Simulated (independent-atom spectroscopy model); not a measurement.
Simulated without chemical shifts from Dirac-Slater cross sections, dipole angular factors and TPP-2M paths; analyser transmission is flat. The TPP-2M gap parameter is set to 0, which shortens the paths if the solid is an insulator. Listed are full shells bound by more than 14 eV, with kinetic energy above 150 eV and area above 1 % of the strongest (a doublet is listed only if both partners pass the cuts on binding and kinetic energy, and then whole if its stronger partner passes 1 %); Auger lines and the 2s levels of N, O and F are left out, and shallow levels are bands in real solids. Conditions: photon energy 1486.7 eV, 54.7° between source and analyser; density 4.95 g/cm³.

Q: Which composition gives this spectrum?

```
binding energy (eV)  relative intensity
               58.9                17.5
               59.9                 9.1
               99.2                14.6
               99.8                 7.4
              101.0                11.1
              149.7                25.2
              778.1               100.0
              793.2                51.0
              925.1                34.0
```

In this model the signal per atom, relative to the largest, is 1.00 for the peak at 778.1, 0.126 for the peak at 149.7.

A. CoSi₂
B. Co₂Si
C. CoSi
D. Co₃Si

A: A. Assignments: 58.9 Co 3p3/2, 59.9 Co 3p1/2, 99.2 Si 2p3/2, 99.8 Si 2p1/2, 101.0 Co 3s, 149.7 Si 2s, 778.1 Co 2p3/2, 793.2 Co 2p1/2, 925.1 Co 2s. Intensity over signal per atom gives Co 100.0/1.00 ≈ 100, Si 25.2/0.126 ≈ 200, in the ratio 1 : 2.
